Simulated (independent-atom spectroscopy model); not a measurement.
Calculated for a thin film: kinematic factor at the mean atomic weight, Rutherford cross section in the laboratory frame with L'Ecuyer screening, area = atoms × cross section. Energy loss, isotope splitting and nuclear resonances are left out, resolution is ideal, and atoms about as light as the ion give no peak. Conditions: 2 MeV ⁷Li ions, scattering angle 150°.

Problem. Which composition gives this spectrum?

```
energy (keV)  relative intensity
         343                 4.3
        1653               100.0
        1680                61.2
        1738                89.2
```

In this model the signal per atom, relative to the largest, is 0.00801 for the peak at 343, 0.561 for the peak at 1653, 0.686 for the peak at 1680, 1.00 for the peak at 1738.

A. Ba₂Sm₂ReO₁₂
B. Ba₂Sm₂Re₃O₁₂
C. Ba₂Sm₂ReO₈
D. Ba₂SmReO₆

Solution. D. Assignments: 343 O, 1653 Ba, 1680 Sm, 1738 Re. Intensity over signal per atom gives O 4.3/0.00801 ≈ 540, Ba 100.0/0.561 ≈ 180, Sm 61.2/0.686 ≈ 89, Re 89.2/1.00 ≈ 89, in the ratio 6 : 2 : 1 : 1.
